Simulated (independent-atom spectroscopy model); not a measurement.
Calculated thin-foil intensities (RBEB ionisation, xraylib yields and rates) for an ideal detector. Only a fixed set of main lines is modelled (Kα, Kβ; from Sc Lℓ, Lη, Lα, Lβ1-4,6,15, Lγ1-3; from Gd Mα and Mβ, which are rough), and Siegbahn partners within 80 eV are merged at their weighted mean. Lines under 0.5 % are left out. Conditions: 100 keV beam, spectrum up to 10 keV.

**Question.** Every element of the compound shows at least one peak. Which elements are present, and in what ratio?

```tsv
energy (keV)	relative intensity
1.740	100.0
1.836	2.8
3.690	28.1
4.013	3.5
4.121	0.98
4.649	25.2
5.042	11.1
5.062	1.7
5.143	2.6
5.384	4.1
5.792	1.9
6.069	1.0
```

In this model the signal per atom, relative to the largest, is 0.891 for the peak at 1.740, 1.00 for the peak at 3.690, 0.898 for the peak at 4.649.

**Answer.** CaLaSi₄. Assignments: 1.740 Si Kα1,2, 1.836 Si Kβ1,3, 3.690 Ca Kα1,2, 4.013 Ca Kβ1,3, 4.121 La Lℓ, 4.649 La Lα1,2, 5.042 La Lβ1, 5.062 La Lβ4, 5.143 La Lβ3, 5.384 La Lβ2,15, 5.792 La Lγ1, 6.069 La Lγ2,3. Intensity over signal per atom gives Si 100.0/0.891 ≈ 110, Ca 28.1/1.00 ≈ 28, La 25.2/0.898 ≈ 28, in the ratio 4 : 1 : 1.
